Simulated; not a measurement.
Here is the system:

BaGaSiH:
```
CELL_PARAMETERS angstrom
      4.21031     0.00000     0.00000
     -2.10515     3.64623     0.00000
      0.00000     0.00000     5.03273
ATOMIC_POSITIONS crystal
  Ba 0.00000 0.00000 0.99879
  Ga 0.66667 0.33333 0.53741
  Si 0.33333 0.66667 0.45700
  H  0.66667 0.33333 0.88050
```

This is the LDA-relaxed structure. x, y and z are the axes in which the lattice vectors are written.

### Question
All from LDA (plane waves, PAW), unless another level is named. Estimate the piezoelectric stress constants (proper, relaxed ions, C/m²).

### Answer
e15 = e24 = -0.24, e16 = e21 = 0.17, e22 = -0.17, e31 = e32 = 0.48, e33 = 0.15.

### Question
And the Debye temperature from the elastic constants?

### Answer
363 K.

### Question
Next, the vibrational entropy at 300 K?

### Answer
26.7 J/(K·mol of atoms).

Space group P3m1. The workflow started from a Materials Project entry (that database holds measured and hypothetical structures alike); the Crystallography Open Database files this formula in space group No. 156, but the cells were not matched. Its standing as an ambient phase is unchecked. The LDA relaxation kept the symmetry of its start; phonons on a q-mesh show no instability. Scalar-relativistic: spin–orbit coupling is off unless named, which matters more the heavier the elements.

Potentials: the later of the program's two PAW sets.
